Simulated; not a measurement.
**How far is this Mg2CdSe3 from the hull?**

Level of theory: DFT PBE, scalar-relativistic, plane waves, PAW. All cells share a 420 eV cutoff and Γ-centred k meshes spaced at most about 0.3 Å⁻¹ (2π included). No spin polarisation.

Energies over the elements count from the elements' standard structures at the same level, with no fitted energy shifts.

All energies are static (0 K, no zero-point motion). The reference form of Se is held partly by dispersion forces, which this level lacks.

The competitors are the elements and 15 reference phases of this chemical system (from databases or known types, among them CdSe, CdSe2, Mg15Cd, Mg2Cd, Mg3Cd, Mg5Cd, Mg5Se, Mg7Cd), relaxed at the same level; other known phases may be missing.

The candidate was reached from: Mg and Cd ordered on zinc blende sites.

```
CELL_PARAMETERS angstrom
4.29098 0.00000 0.00000
-2.14549 3.71610 0.00000
0.00000 0.00000 10.48168
ATOMIC_POSITIONS crystal
Mg 0.66667 0.33333 0.33520
Mg 0.33333 0.66667 0.66203
Cd 0.00000 0.00000 0.00226
Se 0.00000 0.00000 0.25764
Se 0.66667 0.33333 0.58323
Se 0.33333 0.66667 0.90963
```

Q: Where does it stand against these competitors?

A: Not stable. Its formation energy is -1.044 eV/atom. The lowest competing mixture at this composition is this:

```tsv
phase	space group	source	share of atoms	ΔE_f (eV/atom)
CdSe	F-43m (No. 216)	Materials Project	0.3333	-0.633
MgSe	P6_3mc (No. 186)	Materials Project	0.6667	-1.261
```

The mixture lies at -1.052 eV/atom, and the candidate lies 8 meV/atom above it. The candidate matches no cell in the subsets of the Crystallography Open Database and the Materials Project at hand. Such a margin is small enough for a metastable phase. Checks: no imaginary mode on a 2×2×1 q mesh.
